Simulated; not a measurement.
Candidates compared on computed values. In a compensated collinear magnet the operation that maps up-spin sites onto down-spin sites decides the bands: a translation or an inversion keeps both spins degenerate everywhere, while a rotation or mirror alone allows splitting without spin–orbit coupling (an altermagnet).

The reference row is MnF2. Splitting is the largest difference between spin-up and spin-down bands on the standard k path, from 1.5 eV below to 1.5 eV above the band edges or Fermi level.

Levels of theory: sublattices related by: symmetry analysis of the relaxed cell; splitting, gap: r²SCAN, the compensated collinear order computed, no spin–orbit coupling; volume per atom: r²SCAN, relaxed cell.

Whether these are the forms stable at ambient conditions was not checked: NiSO4 (Cmcm, oS24); RbVF3 (cubic perovskite); CaMnGe (P4/nmm, tP6); VPO4 (Cmcm, oS24); KMnF3 (cubic perovskite). Magnetic states: NiSO4 (Cmcm, oS24) antiferromagnetic, the lowest of the collinear orders tried; MnF2 antiferromagnetic, the lowest of the collinear orders tried; RbVF3 (cubic perovskite) antiferromagnetic, the lowest of the collinear orders tried; CaMnGe (P4/nmm, tP6) antiferromagnetic, the lowest of the collinear orders tried; VPO4 (Cmcm, oS24) antiferromagnetic, the lowest of the collinear orders tried; KMnF3 (cubic perovskite) antiferromagnetic, the lowest of the collinear orders tried. No Hubbard U is applied to NiSO4 (Cmcm, oS24), MnF2, RbVF3 (cubic perovskite), VPO4 (Cmcm, oS24), KMnF3 (cubic perovskite); semilocal functionals delocalise d and f states too much, which shrinks gaps and can make false metals. Spin–orbit coupling is left out unless named; no shift is given for RbVF3 (cubic perovskite), CaMnGe (P4/nmm, tP6).

| crystal | sublattices related by | splitting on the path (meV) | gap (eV) | V (Å³/atom) |
|---|---|---|---|---|
| NiSO4 (Cmcm, oS24) | rotation or mirror only | 145 | 2.74 | 10.63 |
| MnF2 (rutile), reference | rotation or mirror only | 195 | 3.00 | 13.01 |
| RbVF3 (cubic perovskite) | translation | 0 | 2.77 | 14.50 |
| CaMnGe (P4/nmm, tP6) | inversion | 0 | 0.10 | 21.37 |
| VPO4 (Cmcm, oS24) | rotation or mirror only | 42 | 1.01 | 10.70 |
| KMnF3 (cubic perovskite) | translation | 0 | 3.31 | 14.56 |

Working rules: ratio = splitting/25.85 meV (k_BT at 300 K). This is only an energy yardstick: the splittings belong to the magnetically ordered state, and MnF2, for one, orders only far below 300 K.

Problem. Read the splitting of VPO4 (Cmcm, oS24) off the table and express it in units of k_BT at 300 K.

Solution. 
1. splitting over k_BT: 42/25.85 = 1.6

Problem. From the table's splittings, work out splitting over k_BT for every row and give the order (highest first), joining rows that the allowances can't separate.

Solution. The same steps for every row:

```
crystal                   splitting/k_BT at 300 K
------------------------  -----------------------
NiSO4 (Cmcm, oS24)                            5.6
MnF2 (rutile), reference                      7.5
RbVF3 (cubic perovskite)                      0.0
CaMnGe (P4/nmm, tP6)                          0.0
VPO4 (Cmcm, oS24)                             1.6
KMnF3 (cubic perovskite)                      0.0
```

In order of splitting over k_BT, highest first: MnF2 (7.5 ± 0.79), NiSO4 (Cmcm, oS24) (5.6 ± 0.61), VPO4 (Cmcm, oS24) (1.6 ± 0.29), RbVF3 (cubic perovskite) (0.0 ± 0.24) ≈ CaMnGe (P4/nmm, tP6) (0.0 ± 0.24) ≈ KMnF3 (cubic perovskite) (0.0 ± 0.24). The ± follows from allowances picked for this note (splitting 10 % and 5 meV, 0.15 on the figure itself), carried to first order and added in quadrature; ≈ joins neighbours closer than their two ± added in quadrature. 0 of the 5 others clearly beat the reference on this figure.

Altermagnet by symmetry: NiSO4 (Cmcm, oS24), MnF2, VPO4 (Cmcm, oS24). The others are spin-degenerate by symmetry.

The class belongs to the spin order computed, the lowest of at most a few collinear ones; another order changes it. Where several phases of a formula are at hand, those over 0.1 eV/atom above the lowest were not drawn (by r²SCAN where it compared them, else by the largest value; a layered or molecular lowest phase counts only with a dispersion term); other phases could lie lower still. Rows are a sample of compensated magnets, kept where two or more show a splitting; agreement with measurement did not enter. Limits of the draw: moments over 0.3 μB, a splitting over 5 meV where a rotation links the moments and under it elsewhere. As a rule kept out of such tables: 4f compounds, cells found unstable in the tests at hand, cells close to a higher symmetry, and runs set to a pressure or over 12 % in volume from the crystal's fullest run.
